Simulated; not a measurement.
AlCo (CsCl type, Pm-3m) at seven volumes, PBEsol (plane waves, PAW), scaled uniformly. One row is withheld.

```tsv
V (Å³/atom)	P (GPa)
10.230	22.32
10.567	?
10.904	6.30
11.241	0.01
11.579	-5.37
11.916	-9.96
12.253	-13.88
```

### Question
Fit the shown pressures and predict the withheld one.

### Answer
P = (3/2)B₀(x^(7/2) − x^(5/2))[1 + (3/4)(B′ − 4)(x − 1)] with x = (V₀/V)^(2/3). Least squares on the six rows gives V₀ = 11.242 Å³/atom, B₀ = 194 GPa, B′ = 4.26. At V = 10.567, x = 1.0421 and P = 13.71 GPa. The run itself gave 13.67 GPa.

The cell was relaxed with PBEsol under the symmetry of its start; of distortions, only those at the zone centre were tested. The workflow began spin-polarised and lost its moments.

Potentials: the earlier of the program's two PAW sets. The files were generated under PBE; for other functionals the program regenerates the frozen cores, and for LDA and PBEsol the local potential too.
